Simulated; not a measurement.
InAs (zinc blende, F-43m) at seven volumes, the unnamed program at the PBEsol level (PAW), scaled uniformly. One row is withheld.

| V (Å³/atom) | P (GPa) |
|---|---|
| 25.658 | 6.56 |
| 26.503 | 4.00 |
| 27.349 | ? |
| 28.195 | 0.00 |
| 29.041 | -1.53 |
| 29.887 | -2.82 |
| 30.733 | -3.90 |

**Question.** Fit the shown pressures and predict the withheld one.

**Answer.** Third-order Birch–Murnaghan: P = (3/2)B₀(x^(7/2) − x^(5/2))[1 + (3/4)(B′ − 4)(x − 1)] with x = (V₀/V)^(2/3). Least squares on the six rows gives V₀ = 28.197 Å³/atom, B₀ = 55.58 GPa, B′ = 4.75. At V = 27.349, x = 1.0206 and P = 1.82 GPa. The run itself gave 1.83 GPa.

The PBEsol relaxation kept the symmetry of its start.

Potentials: the earlier of the program's two PAW sets. The files were generated under PBE; for other functionals the program regenerates the frozen cores, and for LDA and PBEsol the local potential too.
